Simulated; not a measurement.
The cell whose phonons are given is a generated cell of AlRu: the first start was made by placing the elements on the sites of a structure type, and the end was not matched to a known phase here, so it may be hypothetical.

Phonons of a relaxed structure of AlRu by density-functional perturbation theory (low response-accuracy setting, no LO–TO term) at Γ and zone-boundary points with q components 0 or ½ of the primitive reciprocal vectors. These are PBEsol (plane waves to 420 eV, PAW, scalar-relativistic) values and carry that method's errors. Γ-centred k-mesh 20×20×20, Fermi–Dirac smearing 0.05 eV. The values are rounded to 5 cm⁻¹; in metals and narrow-gap cells they move by 10 % and more with mesh and smearing.

```
AlRu
1.0
    1.41979     0.81972     3.94527
   -1.41979     0.81972     3.94527
    0.00000    -1.63944     3.94527
Al Ru
1 1
Direct
  0.00000   0.00000   0.00000
  0.50000   0.50000   0.50000
```

Space group R-3m (No. 166), AFLOW prototype AB_hR2_166_a_b (L1_1, as in CuPt).

Q: Are there soft modes? Where, and how strong?

A: It is dynamically unstable: imaginary modes at F (½, ½, 0) (115i cm⁻¹).

Q: Give the phonon wavenumbers.

A: 
```
q            wavenumbers (cm⁻¹; i marks imaginary)
-----------  -------------------------------------
Γ                            0 (×3), 200 (×2), 370
L (½, 0, 0)            85, 145 (×2), 250, 345, 355
F (½, ½, 0)           115i, 25, 115, 245, 320, 345
T (½, ½, ½)            85 (×2), 190 (×2), 205, 365
```

Q: The atoms are displaced along the most unstable mode at F (½, ½, 0) (largest move 0.15 Å) and cell and atoms are relaxed. What results?

A: The pattern moves Al by 0.84, Ru by 1.00 (largest amplitude of each element, relative to the largest of all) and lowers the symmetry to P2₁/m (No. 11) in a cell of 4 atoms. On relaxation it ends in P2₁/m (No. 11), which lies slightly lower in energy than the parent; volume +0.8 %.

Space group P2₁/m (No. 11); a = 4.255 Å, b = 2.838 Å, c = 4.940 Å, α = γ = 90.00°, β = 111.40°

| atom | site | symmetry | x | y | z |
|---|---|---|---|---|---|
| Al | 2e | m | 0.9741 | 0.2500 | 0.2351 |
| Ru | 2e | m | 0.5086 | 0.2500 | 0.7297 |

No spin polarisation in the result.
